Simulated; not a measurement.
LaSF in space group P4/nmm (No. 129; La on 2c, S on 2c, F on 2a) is relaxed with plane-wave PAW r²SCAN. What lattice parameters of the conventional cell result?

a = 4.055 Å, c = 6.972 Å.

Give the free coordinates with the occupied sites.

In one choice of origin and axes:

```
atom  site  symmetry       x       y       z
----  ----  --------  ------  ------  ------
La      2c       4mm  0.5000  0.0000  0.2300
S       2c       4mm  0.0000  0.5000  0.3484
F       2a      -4m2  0.0000  0.0000  0.0000
```

Is it a metal or does it have a gap at this level?

A gap of 1.87 eV, direct.

The workflow started from a Materials Project entry (that database holds measured and hypothetical structures alike); the Crystallography Open Database files this formula in space group No. 129, but the cells were not matched. Whether it is the stable phase at ambient conditions was not checked. The r²SCAN relaxation kept the symmetry of its start; its stability against distortions is not shown here. Spin–orbit coupling is left out wherever it is not named.

Potentials: the earlier of the program's two PAW sets.
